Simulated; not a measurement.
Starting cell, SnS₂ (CdI2 type):

```xyz
6
Lattice="7.3389 0.0000 0.0000 -1.8347 3.1778 0.0000 0.0000 0.0000 5.8076" Properties=species:S:1:pos:R:3 pbc="T T T"
Sn     0.0000     0.0000     0.0000
Sn     3.6695     0.0000     0.0000
S      0.0000     2.1186     1.4783
S      3.6695     2.1186     1.4783
S      1.8347     1.0593     4.3293
S      5.5042     1.0593     4.3293
```

In this cell atom 1 (Sn, nearest neighbour S at 2.583 Å; its periodic images, 3.7 Å or more away, move with it) is moved by s along Cartesian [111], unit vector (0.577, 0.577, 0.577); all other atoms and the cell stay fixed.

These are PBE-D3(BJ) (plane waves to 420 eV, PAW, scalar-relativistic) values and carry that method's errors. k mesh 4×8×5 (Γ-centred), Fermi-Dirac smearing 0.05 eV. Energies are smeared free energies. SnS2 was relaxed with its symmetry unable to fall. The PAW data are the program's earlier set. ΔE is measured from the undisplaced structure.

| s (Å) | ΔE (meV/cell) |
|---|---|
| -0.260 | 472 |
| -0.208 | withheld |
| -0.156 | 169 |
| -0.104 | 75 |
| -0.052 | 19 |
| 0.000 | 0 |
| 0.052 | 19 |
| 0.104 | 75 |
| 0.156 | 169 |
| 0.208 | withheld |
| 0.260 | 472 |

Question: Fit an even polynomial form (powers 2, 4) to the given rows and predict ΔE at s = -0.208.

Answer: Least squares on the 9 given rows: ΔE = (6926)·s² + (833.8)·s⁴, in meV/cell with s in Å; root-mean-square residual 0.1 meV/cell. At -0.208 the fit gives 301 meV/cell; the calculation gives 301 meV/cell, the same to the digits shown. The quadratic term alone would give 300 meV/cell.

(For displaced atoms, the force is minus the slope of the energy, and its curvature is a force constant, which sets phonon frequencies.)
